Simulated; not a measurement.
AlGaAs₂ (P-4m2), relaxed with r²SCAN (plane waves, PAW): a = b = 4.0130 Å, c = 5.6654 Å, α = β = γ = 90.00°.

- gap (eV): 1.47
- B₀ by P(V) fit (GPa): 74.1
- electron conductivity mass (mₑ): 0.16

Problem. The same phase is relaxed and computed with PBE in the same code. What are the cell and these values now?

Solution. a = 4.0598 Å, b = 4.0598 Å, c = 5.7287 Å, α = 90.00°, β = 90.00°, γ = 90.00°.

* **gap (eV)**: 0.87
* **B₀ by P(V) fit (GPa)**: 64.0
* **electron conductivity mass (mₑ)**: 0.063

Typed or built starts, not in the databases checked: AlGaAs2, P-4m2 (Ga on 1a, As on 2g, Al on 1c). All cells were relaxed under the symmetry of their starts (and spin orders); stability against distortions was not tested throughout. Spin–orbit coupling is left out wherever it is not named.

Potentials: the earlier of the program's two PAW sets. The files were generated under PBE; for other functionals the program regenerates the frozen cores, and for LDA and PBEsol the local potential too.

The program is a plane-wave DFT code.
